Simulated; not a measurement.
**BiTe4: balancing the decomposition**

Method: DFT PBE, scalar-relativistic, plane waves, PAW. Settings: cutoff 420 eV, Γ-centred meshes spaced at most about 0.3 Å⁻¹, and about 0.25 Å⁻¹ or finer for metals (2π included), Gaussian smearing. No spin polarisation.

The zero of energy is the elements' standard structures at the same level; no fitted shifts are applied.

These are static total energies at zero pressure. Weakly bound directions are ill-defined at this level, which has no dispersion term (Bi2Te3 R-3m). Spin–orbit coupling, which can matter for Bi and Te, is left out. In BiTe4 Im-3m an odd number of electrons in the primitive cell allows no gap without spin; a larger cell or a magnetic state could open one. The reference form of Te is held partly by dispersion forces, which this level lacks.

A trial structure of BiTe4 (reached from: Hg4Pt type (Im-3m); relaxed: space group Im-3m (No. 229), a = 7.222 Å) has a formation energy of 0.346 eV/atom. At its composition the lowest mixture among the elements and 6 reference phases computed alike (others may be missing) consists of these:

```
        phase   source  ΔE_f (eV/atom)
   Te (solid)  element           0.000
Bi2Te3 (R-3m)      COD          -0.241
```

**Question.** Write the balanced decomposition and find its energy per atom, per formula unit and per mole of formula units.

**Answer.** Balancing Bi and Te gives 2 BiTe4 → 5 Te + Bi2Te3. The left side holds 10 atoms, and the products take 5/10 (Te) and 5/10 (Bi2Te3) of them. The mixture therefore lies at 5/10 × (0.000) + 5/10 × (-0.241) = -0.121 eV/atom. The reaction energy is -0.121 − (0.346) = -0.467 eV/atom. Times 5 atoms that is -2.335 eV per BiTe4, and times 96.485 it is -225 kJ per mole of BiTe4. Decomposition is downhill, so the trial structure is unstable against this mixture.
